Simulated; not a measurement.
The cell whose phonons are given is a generated cell of Ir: the first start was made by placing the elements on the sites of a structure type, and the end was not matched to a known phase here, so it may be hypothetical. Known forms of Ir include space group No. 225.

Phonons of a relaxed structure of Ir by density-functional perturbation theory (low response-accuracy setting, no LO–TO term) at Γ and zone-boundary points with q components 0 or ½ of the primitive reciprocal vectors. Level of theory: PBE (plane waves to 420 eV, PAW, scalar-relativistic). Γ-centred k-mesh 16×16×16, Fermi–Dirac smearing 0.05 eV. The values are rounded to 5 cm⁻¹; in metals and narrow-gap cells they move by 10 % and more with mesh and smearing.

```xyz
2
Lattice="-2.4268 2.4268 1.3766 2.4268 -2.4268 1.3766 2.4268 2.4268 -1.3766" Properties=species:S:1:pos:R:3 pbc="T T T"
Ir     0.0000     2.4268     0.6883
Ir     0.0000     0.0000     0.0000
```

Space group I4₁/amd (No. 141), AFLOW prototype A_tI4_141_a (A5, as in Sn).

```json
[
 {"q": "Γ", "wavenumbers (cm⁻¹; i marks imaginary)": "0 (×3), 140, 185 (×2)"},
 {"q": "N (½, 0, 0)", "wavenumbers (cm⁻¹; i marks imaginary)": "50i, 75 (×2), 165, 170, 180"},
 {"q": "X (½, ½, 0)", "wavenumbers (cm⁻¹; i marks imaginary)": "45i (×2), 135 (×2), 160 (×2)"},
 {"q": "M (½, ½, ½)", "wavenumbers (cm⁻¹; i marks imaginary)": "35 (×2), 90 (×2), 195 (×2)"}
]
```

Problem. What do these wavenumbers say about the structure?

Solution. It is dynamically unstable: imaginary modes at N (½, 0, 0) (50i cm⁻¹), X (½, ½, 0) (45i cm⁻¹).

Problem. The atoms are displaced along the most unstable mode at X (½, ½, 0) (one member of a degenerate set) (largest move 0.15 Å) and cell and atoms are relaxed. What results?

Solution. The pattern moves Ir by 1.00 (largest amplitude of each element, relative to the largest of all) and lowers the symmetry to C222₁ (No. 20) in a cell of 4 atoms. On relaxation it does not go back: it reaches Cmcm (No. 63), 0.12 eV/atom below the parent; volume -1.4 %.

```cif
data_Ir8
_chemical_formula_sum 'Ir8'
_space_group_name_H-M_alt 'Cmcm'
_space_group_IT_number 63
_space_group_name_Hall '-C 2c 2'
_cell_length_a 2.69049
_cell_length_b 6.91048
_cell_length_c 6.87667
_cell_angle_alpha 90.000
_cell_angle_beta 90.000
_cell_angle_gamma 90.000
loop_
_atom_site_label
_atom_site_type_symbol
_atom_site_symmetry_multiplicity
_atom_site_Wyckoff_symbol
_atom_site_fract_x
_atom_site_fract_y
_atom_site_fract_z
_atom_site_occupancy
Ir1 Ir 4 a 0.00000 0.00000 0.00000 1
Ir2 Ir 4 c 0.00000 0.70745 0.25000 1
```
(The calculation used a cell of 4 atoms; values per cell refer to that cell.)

No spin polarisation in the result.
